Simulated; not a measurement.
SmO (Fm-3m): collinear moments without spin–orbit coupling

Level of theory: DFT, PBE, all-electron LAPW, scalar-relativistic.

Command: `dft run input.yaml --threads 4 --pin off --max-ram 7168MiB --backend cpu --events-out ev --progress --plain --runs-dir out`

```yaml
crystal:
  lattice:
    - [0.0, 2.516, 2.516]
    - [2.516, 0.0, 2.516]
    - [2.516, 2.516, 0.0]
  atoms:
    - { symbol: Sm, position: [0.0, 0.0, 0.0], spin: 5.5 }
    - { symbol: O, position: [0.5, 0.5, 0.5] }
magnetization:
  spin_polarized: true
kpoints:
  mp_grid: { grid: [10, 10, 10] }
scf:
  occupations: { method: fermi_dirac, width: 0.025 }
  convergence: { dr2_threshold: 1.0e-09 }
hamiltonian:
  xc: pbe
  pseudopotentials: { kind: all_electron, lapw: { basis_error: 0.00025 } }
output:
  eigenvalues: false
checkpoint:
  write: state
  compress: false
  write_every: 100000
```

The program prints:

```
Warning: where this run starts from atoms, the 4f shell of Sm (site 0, from 0) starts with a moment of 5.00 μB, by Hund's first rule and in the place of the 5.50 μB that the deck gives it, the electrons of either spin spread evenly over its orbitals. The first iterations hold it so, then one of them chooses the order of the orbitals in the run's own bands; that SCF has its whole band count from th …
settings of this run that can trade accuracy for cost: output.eigenvalues: false. Do not mix this run's numbers with those of runs without the same settings; the input reference describes each key
LAPW: plane waves up to 9.170 Å⁻¹, error target 2.5e-4 eV per atom; small_component_spin mean_spin; O in spheres of 1.104 Å, 8 of its electrons in bands, Dirac shells []; Sm in spheres of 1.412 Å, 34 of its electrons in bands, Dirac shells [] (how accurate: hamiltonian.pseudopotentials.lapw.basis_error, Limitations)
Engine: dft
Pseudopotentials: kind: all_electron
Pseudopotential: Sm, LAPW, valence charge 34, lapw/all_electron/scalar/gaussian/Sm, Koelling and Harmon's equation, gaussian nucleus
Pseudopotential: O, LAPW, valence charge 8, lapw/all_electron/scalar/gaussian/O, Koelling and Harmon's equation, gaussian nucleus
Functional definition: PBE
  parameter kappa = 0.804
  parameter beta = 0.06672455060314922
  exchange = pbe_x(kappa = kappa, mu = beta*pi^2/3)
  correlation = pbe_c(beta = beta)
Crystal: 2 atoms, lattice volume = 31.854 Å³
Basis set: ecut = 320.3620069657881 eV, 411 PW (Γ), exchange–correlation at level 2
Bands: 29, of which v1, the nominal top of the filled ones, is band 21 counted from 1 (20 counted from 0)
Symmetry: 48 space group operations
Space group: Fm-3m (ITA 225), of the structure as read, at distance tolerance 3.2e-5 Å
Magnetic group: BNS 225.116 (UNI 1618), of the structure as read, at distance tolerance 3.2e-5 Å
k-points: 47 of 1000
Non-local potential: Sm, projectors of the file, none
Non-local potential: O, projectors of the file, none
Initial density: superposition of atomic densities (chi_scale 0.1, normalization cell, long waves kept (reshape's long-wave potential 0.00 eV rms))
Initial wavefunctions: plane waves of lowest kinetic energy (no species holds an atomic orbital)
Functional: x = pbe(κ = 0.804, μ = 0.2195149727645171), c = pbe(β = 0.06672455060314922)
iter 1 solved again at ethr=4.83e-3 eV; its pass at ethr=1.00e-1 eV (dr2=2.03e0 eV) is discarded
SCF iter   1: F=—  HF=-285782.183715 eV  |F-HF|=—  |Δ(HF+E_count)|=         —  Δρ=3.88e-2 (↑3.18e-2 ↓3.88e-2)  dr2=2.16e0  dr2_m=2.22e-2  M=5.416 μB ∫|m|=5.453 μB  β_m=0.30  ethr=4.83e-3  ⟨swp⟩=2.0  Hψ=16869  notcnv=0
preconditioner: auto → Kerker (q_TF=auto, 2.857 Å⁻¹)  [metal: Δε(μ)=0.007 eV  Ē_g=12.720 eV  σ=0.025 eV  W_gap=0.07  n_scr=14 (ndim 8)  ℏωp=29.4 eV  f_vac=0.000  D(μ)=12.88/eV (n_scr^D=330)]
spin=Collinear: Kerker preconditioning applied to the charge; magnetization (m = ρ↑ − ρ↓) channel mixes plain (no charge-response kernel on spin).
SCF iter   2: F=—  HF=-285780.920060 eV  |F-HF|=—  |Δ(HF+E_count)|=    1.26e0  Δρ=2.06e-2 (↑1.45e-2 ↓2.06e-2)  dr2=5.05e-1  dr2_m=1.87e-2  M=5.475 μB ∫|m|=5.554 μB  β_m=0.35  ethr=4.83e-3  ⟨swp⟩=2.0  Hψ=7942  notcnv=0
SCF iter   3: F=—  HF=-285780.461129 eV  |F-HF|=—  |Δ(HF+E_count)|=   4.59e-1  Δρ=1.53e-2 (↑1.05e-2 ↓1.53e-2)  dr2=2.79e-1  dr2_m=1.03e-2  M=5.537 μB ∫|m|=5.638 μB  β_m=0.59  ethr=1.20e-3  ⟨swp⟩=2.0  Hψ=8164  notcnv=0
[...]
iteration 6: the lowest order of the open f orbitals that was found in this iteration's bands is taken; no other order was found there
[...]
the basis was enlarged: its passes take 3.5 MiB over the memory plan, 4 of 4 planned eigensolver slots
[...]
iter 16 solved again at ethr=1.56e-10 eV; its pass at ethr=1.22e-8 eV (dr2=6.56e-8 eV) is discarded
SCF iter  16: F=—  HF=-285779.962716 eV  |F-HF|=—  |Δ(HF+E_count)|=   4.32e-6  Δρ=7.30e-6 (↑7.26e-6 ↓7.30e-6)  dr2=6.55e-8  dr2_m=3.51e-10  M=5.890 μB ∫|m|=6.095 μB  β_m=0.98  ethr=1.56e-10  ⟨swp⟩=2.0  Hψ=13346  notcnv=0
SCF iter  17: F=—  HF=-285779.962716 eV  |F-HF|=—  |Δ(HF+E_count)|=   1.19e-7  Δρ=2.60e-6 (↑2.60e-6 ↓2.54e-6)  dr2=4.39e-9  dr2_m=6.95e-10  M=5.890 μB ∫|m|=6.095 μB  β_m=0.99  ethr=1.56e-10  ⟨swp⟩=2.1  Hψ=7784  notcnv=0
SCF iter  18: F=—  HF=-285779.962716 eV  |F-HF|=—  |Δ(HF+E_count)|=   2.53e-8  Δρ=1.49e-6 (↑1.27e-6 ↓1.49e-6)  dr2=1.60e-9  dr2_m=1.90e-10  M=5.890 μB ∫|m|=6.096 μB  β_m=0.99  ethr=1.05e-11 (applied; sched 1.04e-11)  ⟨swp⟩=3.0  Hψ=8205  notcnv=0
SCF iter  19: F=—  HF=-285779.962716 eV  |F-HF|=—  |Δ(HF+E_count)|=   1.07e-8  Δρ=3.94e-7 (↑3.64e-7 ↓3.94e-7)  dr2=3.46e-11  dr2_m=3.30e-11  M=5.890 μB ∫|m|=6.096 μB  β_m=0.95  ethr=1.01e-11 (applied; sched 3.82e-12)  ⟨swp⟩=2.8  Hψ=7980  notcnv=0
SCF iter  20: F=—  HF=-285779.962716 eV  |F-HF|=—  |Δ(HF+E_count)|=  8.73e-10  Δρ=1.25e-7 (↑8.42e-8 ↓1.25e-7)  dr2=1.07e-11  dr2_m=6.64e-13  M=5.890 μB ∫|m|=6.096 μB  β_m=0.98  ethr=9.89e-12 (applied; sched 1.00e-12)  ⟨swp⟩=2.0  Hψ=7780  notcnv=0
SCF iter  21: F=-285779.962716 eV  HF=-285779.962716 eV  |F-HF|=1.16e-10  |Δ(HF+E_count)|=  1.16e-10  Δρ=2.12e-7 (↑2.12e-7 ↓1.05e-7)  dr2=1.34e-11  dr2_m=5.58e-12  M=5.890 μB ∫|m|=6.096 μB  ethr=9.89e-12 (applied; sched 1.00e-12)  ⟨swp⟩=2.0  Hψ=7777  notcnv=0
SCF 1 converged in 21 iterations: F = -285779.962716 eV  dr2 = 1.34e-11
SCF converged after 21 iterations
Magnetization: 5.8902 μB (23.9451 up, 18.0549 down)
Absolute magnetization: 6.0956 μB (∫|ρ↑−ρ↓|)
Spin contamination: 0.0187 ħ² per cell (⟨S²⟩ above its minimum at these occupations)
Per-site moments (μB) at R_I (Å): [(5.691074129642342, 1.4115249841076747), (-0.09125105013393853, 1.1044749784010037)]
Free energy (F): -285779.962716 eV
Harris-Foulkes:  -285779.962716 eV  (|F-HF|=1.16e-10)
Internal energy: -285779.939935 eV  (E = F + TS)
E sigma→0 (E₀):  -285779.951325 eV
Entropy (-TS):   -0.022781 eV (-11.391 meV/atom)
Fermi energy:    17.766680 eV
--- Per-component energies (eV) ---
  E_band       = -3889.846834
  E_kinetic    = 308831.338285
  E_xc         = -6667.784484
  E_electrostatic = -587943.493735  (all electrons and nuclei)
  E_smearing   = -0.022781  (= −TS)
  E_closure    = 0.000000  (closes the sum)
  E_atoms      = -285760.937999  (free atoms, spherical and without spin; not in F)
  Σ components = -285779.962716   (vs F -285779.962716, Δ=0.00e0)
  Basis errors (estimates in eV, not in F): energy 1.3e-4 per atom: plane waves 1.2e-4 (6.0e-5 summed), levels above the bands 4.1e-29, relativity 7.4e-8, radial functions 1.4e-5, core shells 6.5e-11; eigenvalues (radial functions only) 1.5e-6; not estimated: angular momenta, meshes, grids; target (lapw.basis_error) 2.5e-4; muffin-tin radii O 1.104 Å, Sm 1.412 Å
settings of this run that can trade accuracy for cost: output.eigenvalues: false. Do not mix this run's numbers with those of runs without the same settings; the input reference describes each key
```

Site moments (μB): Sm1 5.69, O2 -0.09. Cell moment 5.89 μB.

The magnetic group in the log treats spin as a scalar label, without spin–orbit coupling.

Without U a semilocal functional puts the f levels too near the Fermi level, which can change moments and the order of magnetic states; site and cell moments are spin moments. With open f shells a run can end in a state that isn't the lowest. The state reached may lie above the lowest one, so it isn't offered as the ground state. These are results for the start and cell typed. The real compound can order otherwise, in a larger cell, or not at all, since semilocal functionals at zero temperature often overstate magnetism.

It took 21 s on 4 threads of Arm Neoverse V1, with other jobs on the host, peak memory 0.65 GiB.
